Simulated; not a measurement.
WGeN₄Si:
```yaml
crystal:
  lattice:
    - [2.94033, 0.00000, 0.00000]
    - [-1.47017, 2.54640, 0.00000]
    - [0.00000, 0.00000, 41.00000]
  atoms:
    - { symbol: N, position: [0.66667, 0.33333, 0.41284] }
    - { symbol: Si, position: [0.00000, 0.00000, 0.42441] }
    - { symbol: N, position: [0.00000, 0.00000, 0.46675] }
    - { symbol: W, position: [0.33333, 0.66667, 0.49687] }
    - { symbol: N, position: [0.00000, 0.00000, 0.52690] }
    - { symbol: Ge, position: [0.00000, 0.00000, 0.57198] }
    - { symbol: N, position: [0.66667, 0.33333, 0.58716] }
```
The layer is periodic in x and y and isolated along z.

Relaxed with r²SCAN+D4.

Problem. All from the unnamed program at the r²SCAN+D4 level (PAW), unless another level is named. Give the ionisation potential (Kohn–Sham).

Solution. 5.49 from the upper, 5.01 eV from the lower vacuum level.

Problem. Give the hole effective mass, in the valley at Γ.

Solution. 3.4 mₑ.

Problem. What about the band gap?

Solution. 1.79 eV (indirect).

Space group P3m1 (Janus MA2Z4-type). The layer was typed in or built on a layer type; whether it exists free-standing was not checked. The cell was relaxed with r²SCAN+D4 under the symmetry of its start; its stability against distortions is not shown here. The run is not spin-polarised. Scalar-relativistic: spin–orbit coupling is off unless named, which matters more the heavier the elements.

Potentials: the later of the program's two PAW sets.
